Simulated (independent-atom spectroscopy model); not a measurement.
**Ion backscattering of ErPd₃**

Material: ErPd₃, density 12.062 g/cm³ (from a cell in the Crystallography Open Database). Calculated for a thin film: kinematic factor at the mean atomic weight, Rutherford cross section in the laboratory frame with L'Ecuyer screening, area = atoms × cross section. Energy loss, isotope splitting and nuclear resonances are left out, resolution is ideal, and atoms about as light as the ion give no peak.

Conditions: 3 MeV ⁷Li ions, scattering angle 120°.

| energy (keV) | assignment | relative intensity | kinematic factor | cross section (b/sr) |
| --- | --- | --- | --- | --- |
| 2461 | Pd | 100.0 | 0.8203 | 4.81 |
| 2645 | Er | 72.6 | 0.8817 | 10.5 |

Question: How do the shares of the listed intensity compare with the atomic fractions?

Answer: Pd: 57.9 % of the intensity, 75.0 % of the atoms; Er: 42.1 % of the intensity, 25.0 % of the atoms. The Rutherford cross section grows roughly as Z².
